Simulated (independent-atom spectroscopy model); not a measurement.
Model calculation of the refractive index n = 1 − δ + i β from Henke atomic scattering factors, independent atoms; the tables cover 30 eV to 30 keV.

The intended calculation: NdPd, density 8.562 g/cm³, photon energy 2293.2 eV.

Problem. This was typed. What does the program do?

```yaml
formula: NdPd
density: -8.562   # g/cm3
photon_energy: 2293.2   # eV
```

Solution. It refuses the input: density must be positive. The density has a minus sign. The sound input gives δ = 2.527e-04 and β = 5.950e-05.
